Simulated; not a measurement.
Input file for the unnamed code:

Unnamed-code input:
```yaml
crystal:
  lattice:
    - [2.5160101239, 1.4526191223, 4.7036092164]
    - [-2.5160101239, 1.4526191223, 4.7036092164]
    - [0.0, -2.9052382446, 4.7036092164]
  atoms:
    - { symbol: Pd, position: [0.0, 0.0, 0.0] }
    - { symbol: Pd, position: [0.5, 0.5, 0.5] }
    - { symbol: F, position: [0.6007624918, 0.25, 0.8992375082] }
    - { symbol: F, position: [0.3992375082, 0.75, 0.1007624918] }
    - { symbol: F, position: [0.8992375082, 0.6007624918, 0.25] }
    - { symbol: F, position: [0.1007624918, 0.3992375082, 0.75] }
    - { symbol: F, position: [0.25, 0.8992375082, 0.6007624918] }
    - { symbol: F, position: [0.75, 0.1007624918, 0.3992375082] }
kpoints:
  mp_grid: { grid: [10, 10, 10] }
  band_path:
    path:
      - [[0.0, 0.0, 0.0], [0.5, 0.5, 0.5], [0.7697490487, 0.2302509513, 0.5]]  # Γ-T-H_2
      - [[0.5, -0.2302509513, 0.2302509513], [0.5, 0.0, 0.0], [0.0, 0.0, 0.0], [0.3651254756, -0.3651254756, 0.0]]  # H_0-L-Γ-S_0
      - [[0.6348745244, 0.0, 0.3651254756], [0.5, 0.0, 0.5], [0.0, 0.0, 0.0]]  # S_2-F-Γ
    npoints: 16
hamiltonian:
  xc: r2scan
  pseudopotentials: { kind: paw }
magnetization: { spin_polarized: true }
scf:
  n_extra_bands: 17
  convergence: { dr2_threshold: 0.0000000001 }
  occupations: { method: gaussian, width: 0.05 }
checkpoint: { write: metal.run }
output:
  forces: true
  stress: true
  eigenvalues: true
  cutoff_correction: 700 eV
  dos:
    e_range: [-15.0, 12.0]
    de: 0.05
    nscf_kmesh: { grid: [15, 15, 15] }
    projected: { site_lists: { cell: [F, Pd] } }
```

Output (shortened):

```
Pseudopotentials: kind: paw
Pseudopotential: Pd, paw, valence charge 18
Pseudopotential: F, paw, valence charge 7
Functional definition: r2SCAN
Crystal: 8 atoms, lattice volume = 103.145 Å³
Basis set: ecut = 500 eV, 2603 PW (Γ), exchange–correlation on 180×180×180 points (64 copies of the dense FFT grid, shifted against one another)
Bands: 56, of which v1, the nominal top of the filled ones, is band 39 counted from 1 (38 counted from 0)
Symmetry: 12 space group operations
Space group: R-3c (ITA 167), of the structure as read, at distance tolerance 4.7e-5 Å
k-points: 116 of 1000
PAW frozen core: Pd, regenerated for the run's functional
PAW frozen core: F, regenerated for the run's functional
Initial density: superposition of atomic densities (chi_scale 0.1, normalization cell, long waves kept (reshape's long-wave potential 0.04 eV rms))
Initial wavefunctions: pseudopotential atomic-orbital guess
Eigensolver: davidson
Functional: x = r2scan, c = r2scan; τ floored in thin density (d = 2e-4 eV/Å³)
SCF iter   1: F=—  HF=-18824.063981 eV  |F-HF|=—  |Δ(HF+E_count)|=         —  Δρ=6.80e-2 (↑5.00e-2 ↓6.80e-2)  dr2=5.09e0  dr2_τ=6.77e-2  dr2_m=2.27e-1  M=1.117 μB ∫|m|=1.134 μB  β_m=0.30  ethr=3.10e-3  ⟨swp⟩=5.8  Hψ=53714  notcnv=0  defer=706
all-band conjugate gradients solve this SCF's bands
preconditioner: auto → none
SCF iter   2: F=—  HF=-18823.644773 eV  |F-HF|=—  |Δ(HF+E_count)|=   4.19e-1  Δρ=4.20e-2 (↑2.85e-2 ↓4.20e-2)  dr2=8.57e-1  dr2_τ=5.66e-2  dr2_m=9.71e-2  M=1.320 μB ∫|m|=1.338 μB  β_m=0.30  ethr=3.10e-3  ⟨swp⟩=2.9  Hψ=20291  notcnv=0  defer=2618  κ⁻¹=1.0e0(r=1)…
spin-set hold released at iteration 2 (site moments show no strong build)
SCF iter   3: F=—  HF=-18823.935084 eV  |F-HF|=—  |Δ(HF+E_count)|=   2.90e-1  Δρ=2.70e-2 (↑1.52e-2 ↓2.70e-2)  dr2=2.57e-1  dr2_τ=1.52e-2  dr2_m=6.49e-2  M=1.473 μB ∫|m|=1.496 μB  β_m=1.20  ethr=1.10e-3  ⟨swp⟩=2.0  Hψ=11672  notcnv=0  defer=2618  κ⁻¹=3.8e-2(r=2)
SCF iter   4: F=—  HF=-18824.241906 eV  |F-HF|=—  |Δ(HF+E_count)|=   3.07e-1  Δρ=1.09e-2 (↑5.31e-3 ↓1.09e-2)  dr2=3.01e-2  dr2_τ=3.84e-3  dr2_m=4.42e-2  M=1.994 μB ∫|m|=2.044 μB  β_m=1.20  ethr=3.29e-4  ⟨swp⟩=2.0  Hψ=23651  notcnv=0  defer=2590  κ⁻¹=7.5e-3(r=3)
SCF iter   5: F=—  HF=-18824.256292 eV  |F-HF|=—  |Δ(HF+E_count)|=   1.44e-2  Δρ=3.85e-3 (↑3.01e-3 ↓3.85e-3)  dr2=1.05e-2  dr2_τ=3.26e-4  dr2_m=1.38e-3  M=2.000 μB ∫|m|=2.075 μB  β_m=1.20  ethr=3.86e-5  ⟨swp⟩=2.0  Hψ=22142  notcnv=0  defer=2642  κ⁻¹=7.3e-3(r=4)
SCF iter   6: F=—  HF=-18824.298620 eV  |F-HF|=—  |Δ(HF+E_count)|=   4.23e-2  Δρ=2.04e-3 (↑2.04e-3 ↓1.35e-3)  dr2=1.85e-3  dr2_τ=1.49e-4  dr2_m=6.65e-4  M=2.000 μB ∫|m|=2.083 μB  β_m=1.20  ethr=1.35e-5  ⟨swp⟩=2.5  Hψ=19008  notcnv=0  defer=2642  κ⁻¹=5.2e-4(r=5)
SCF iter   7: F=—  HF=-18824.333113 eV  |F-HF|=—  |Δ(HF+E_count)|=   3.45e-2  Δρ=9.75e-4 (↑8.04e-4 ↓9.75e-4)  dr2=4.20e-4  dr2_τ=2.49e-5  dr2_m=2.36e-4  M=2.000 μB ∫|m|=2.080 μB  β_m=1.20  ethr=2.37e-6  ⟨swp⟩=2.0  Hψ=21071  notcnv=0  defer=2621  κ⁻¹=1.0e-4(r=6)
SCF iter   8: F=—  HF=-18824.340873 eV  |F-HF|=—  |Δ(HF+E_count)|=   7.76e-3  Δρ=3.55e-4 (↑3.45e-4 ↓3.55e-4)  dr2=6.07e-5  dr2_τ=4.18e-6  dr2_m=4.83e-5  M=2.000 μB ∫|m|=2.083 μB  β_m=1.20  ethr=5.38e-7  ⟨swp⟩=2.0  Hψ=19691  notcnv=0  defer=2619  κ⁻¹=1.7e-5(r=7)
SCF iter  17: F=-18824.342108 eV  HF=-18824.342108 eV  |F-HF|=7.28e-11  |Δ(HF+E_count)|=  8.66e-10  Δρ=3.74e-8 (↑3.26e-8 ↓3.74e-8)  dr2=9.05e-13  dr2_τ=9.62e-14  dr2_m=3.19e-13  M=2.000 μB ∫|m|=2.084 μB  ethr=1.00e-12  ⟨swp⟩=4.0  Hψ=35503  notcnv=0
SCF 1 converged in 17 iterations: F = -18824.342108 eV  dr2 = 9.05e-13
Stability not checked (another_mixer)
NSCF: frozen V_eff on 115 k-points
NSCF: frozen V_eff on 344 k-points
SCF converged after 17 iterations
Magnetization: 2.0000 μB (40.0000 up, 38.0000 down)
Absolute magnetization: 2.0834 μB (∫|ρ↑−ρ↓|, with the PAW one-centre terms)
Spin contamination: 0.0378 ħ² per cell (⟨S²⟩ above its minimum at these occupations)
Per-site moments (μB) at R_I (Å): [(0.6929110857606481, 0.8308367212701132), (0.6929110857606483, 0.8308367212701132), (0.07012766584458993, 0.8308367212701132), (0.07012766584458983, 0.8308367212701132), (0.07012766584458989, 0.8308367212701132), (0.07012766584458983, 0.8308367212701133), (0.07012766584458958, 0.8308367212701132), (0.07012766584458952, 0.8308367212701132)]
Free energy (F): -18824.342108 eV
Harris-Foulkes:  -18824.342108 eV  (|F-HF|=7.28e-11)
Internal energy: -18824.340204 eV  (E = F + TS)
E sigma→0 (E₀):  -18824.341156 eV
Entropy (-TS):   -0.001905 eV (-0.238 meV/atom)
Estimated correction to a cutoff of 700 eV: -0.055068 eV
Fermi energy:    5.543799 eV
--- Per-component energies (eV) ---
  E_band       = -1054.526601
  E_kinetic    = 2251.379505
  E_local      = -9226.702284  (includes V_loc(G=0)·N_el)
  E_nonlocal   = 875.323567
  E_hartree    = 3603.561254
  E_xc         = -786.760189
  E_vxc        = -1146.279372  (∫ρ·V_xc dr)
  E_paw        = -8755.134352  (= ΣΔE_a)
  E_vpaw       = -1098.370721  (= ΣTr[D̂ρ^β])
  E_aug_tail   = 0.006232  (compensation charges beyond the density's cutoff)
  E_vtau       = 82.993934  (kinetic-family band-sum trace: ∫τ·v_τ [+ j·A + Jᵃ·Aᵃ] dr)
  E_ewald      = -6784.921415
  E_core_change = -1.092522  (= ΣΔE_core)
  E_smearing   = -0.001905  (= −TS)
  E_closure    = 0.000000  (closes the sum)
  Σ components = -18824.342108   (vs F -18824.342108, Δ=0.00e0)
  [band-id]    e_kinetic+e_local+e_nonlocal+2·e_hartree+e_vxc+e_vpaw+e_augmentation_tail+e_vtau = -1054.526630   (vs E_band -1054.526601, Δ=-2.95e-5)
--- Forces (eV/Å), atoms counted from 1 ---
  atom   1  Pd     0.00000000     0.00000000     0.00000000
  atom   2  Pd     0.00000000     0.00000000     0.00000000
  atom   3  F     -0.00000297    -0.00000514     0.00000000
  atom   4  F      0.00000297     0.00000514     0.00000000
  atom   5  F      0.00000594     0.00000000     0.00000000
  atom   6  F     -0.00000594     0.00000000     0.00000000
  atom   7  F     -0.00000297     0.00000514     0.00000000
  atom   8  F      0.00000297    -0.00000514     0.00000000
  max |Σ_I F_I| component: 1.73e-18 eV/Å
--- Stress (GPa, compression-positive) ---
        0.000909       0.000000       0.000000
        0.000000       0.000909       0.000000
        0.000000       0.000000       0.000656
  P = ⅓ Tr σ = 0.0008 GPa (0.008 kbar)
  The stress holds the Pulay correction. Without it, at fixed plane waves, as pw.x and ABINIT print it: P = -0.2096 GPa
  The stress includes an estimate of the error left by incomplete SCF convergence (largest component 0.0000 GPa).
--- Band table (eV; the first three rows and the last of 232) ---
  k-point 0 ↑: bands = ["-82.9881", "-82.9875", "-47.8340", "-47.8221", "-47.8185", "-47.8185", "-47.8093", "-47.8093", "-19.2155", "-18.7423", "-18.7423", "-18.5900", "-18.5029", "-18.5029", "-2.4006", "-2.4006", "-1.4612", "-0.9509", "-0.9509", "-0.6930", "-0.1218", "-0.1218", "0.2783", "1.0247", "1.0347", "1.5186", "1.5186", "1.7759", "1.7759", "2.1176", "2.1803", "2.1803", "2.3439", "2.3439", "2.6644", "3.3243", "3.3243", "4.1571", "4.7127", "4.7127", "6.9783", "6.9783", "10.8494", "16.8883", "18.4462", "18.6725", "18.6725", "18.8299", "19.6201", "19.6585", "19.9542", "20.7729", "20.7729", "21.1238", "21.1238", "22.8470"]
  k-point 1 ↑: bands = ["-82.9881", "-82.9875", "-47.8337", "-47.8224", "-47.8183", "-47.8183", "-47.8095", "-47.8095", "-19.1978", "-18.7406", "-18.7378", "-18.5930", "-18.5178", "-18.5110", "-2.3595", "-2.3572", "-1.4295", "-0.9485", "-0.9220", "-0.6962", "-0.1811", "-0.1687", "0.1393", "0.9932", "1.0393", "1.5125", "1.5704", "1.6617", "1.7702", "2.0240", "2.0605", "2.0946", "2.5170", "2.5175", "2.7889", "3.3862", "3.4018", "4.1317", "4.6941", "4.7187", "6.9116", "6.9121", "11.0055", "16.9585", "17.9596", "18.5863", "18.6215", "18.8982", "19.4626", "19.6130", "19.8060", "20.5530", "21.0896", "21.4242", "21.6094", "23.1009"]
  k-point 2 ↑: bands = ["-82.9880", "-82.9876", "-47.8329", "-47.8233", "-47.8177", "-47.8176", "-47.8102", "-47.8102", "-19.1467", "-18.7359", "-18.7250", "-18.6033", "-18.5592", "-18.5338", "-2.2376", "-2.2323", "-1.3412", "-0.9551", "-0.8435", "-0.6957", "-0.3398", "-0.2596", "-0.1655", "0.8937", "0.9838", "1.1912", "1.6398", "1.7205", "1.7756", "1.8294", "2.0002", "2.0749", "2.7541", "2.7750", "3.0020", "3.5513", "3.5788", "4.0549", "4.6731", "4.7632", "6.7130", "6.7216", "11.4505", "16.8428", "17.3827", "18.3063", "18.3801", "19.1366", "19.1640", "19.2975", "19.8141", "20.5139", "21.3247", "22.2891", "22.5501", "23.6566"]
  k-point 115 ↓: bands = ["-81.9564", "-81.9564", "-46.7878", "-46.7878", "-46.7878", "-46.7878", "-46.7599", "-46.7599", "-18.7476", "-18.7476", "-18.4458", "-18.4458", "-18.4458", "-18.4458", "-1.0824", "-1.0824", "-1.0824", "-1.0824", "-0.4734", "-0.4734", "0.1723", "0.1723", "0.3478", "0.3478", "0.3478", "0.3478", "1.6188", "1.6188", "2.1616", "2.1616", "2.1616", "2.1616", "3.9081", "3.9081", "3.9488", "3.9488", "3.9488", "3.9488", "6.8227", "6.8227", "6.8227", "6.8227", "13.4794", "13.4794", "18.8907", "18.8907", "19.2982", "19.2982", "19.2982", "19.2982", "20.6275", "20.6275", "23.1911", "23.1911", "23.1911", "23.1911"]
  band table: 56 of 56 bands, residual norms ≤ 1.0e-3 eV
```

Cost: roughly 9 core-minutes on shared cores.

The workflow started from a Materials Project entry (that database holds measured and hypothetical structures alike); the Crystallography Open Database files this formula in space group No. 167, but the cells were not matched. Its standing as an ambient phase is unchecked. The cell was relaxed with r²SCAN under the symmetry of its start; its stability against distortions is not shown here. That symmetry keeps the two Pd sites equivalent, so it excludes Pd(II)/Pd(IV) charge order. The run started spin-polarised, from site moments not listed in the input above. The final state is ferromagnetic, chosen from 4 collinear starts compared on coarse meshes (ties went to the first, and starts can fall back to one state), not a proven ground state. Other orbital occupations within this spin state were not tried. No Hubbard U is applied. Scalar-relativistic: spin–orbit coupling is off unless named, which matters more the heavier the elements.

Potentials: the later of the program's two PAW sets.

The unnamed code is a plane-wave DFT program.
